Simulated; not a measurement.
Input:

ZnCu:
```
CELL_PARAMETERS angstrom
      0.00000     2.92227     2.92227
      2.92227     0.00000     2.92227
      2.92227     2.92227     0.00000
ATOMIC_POSITIONS crystal
  Cu 0.00000 0.00000 0.00000
  Cu 0.25000 0.25000 0.25000
  Zn 0.50000 0.50000 0.50000
  Zn 0.75000 0.75000 0.75000
```

This is the r²SCAN-relaxed structure.

### Question
All from the unnamed program at the r²SCAN level (PAW), unless another level is named. Estimate the formation energy from the elements (no fitted shifts).

### Answer
-0.070 eV/atom.

### Question
What about the density of states at the Fermi level?

### Answer
0.24 states/eV per atom (mean over ±0.08 eV).

Space group Fd-3m. The start of the workflow was typed in or built on a structure type; neither database checked (COD, Materials Project) lists it. It is not the phase usual at ambient conditions (space group No. 221). The cell was relaxed with r²SCAN under the symmetry of its start; whether a distortion lowers the energy is not shown. The run is not spin-polarised. The references are the lowest solids computed at this level, not always the standard phases.

Potentials: the earlier of the program's two PAW sets. The files were generated under PBE; for other functionals the program regenerates the frozen cores, and for LDA and PBEsol the local potential too.
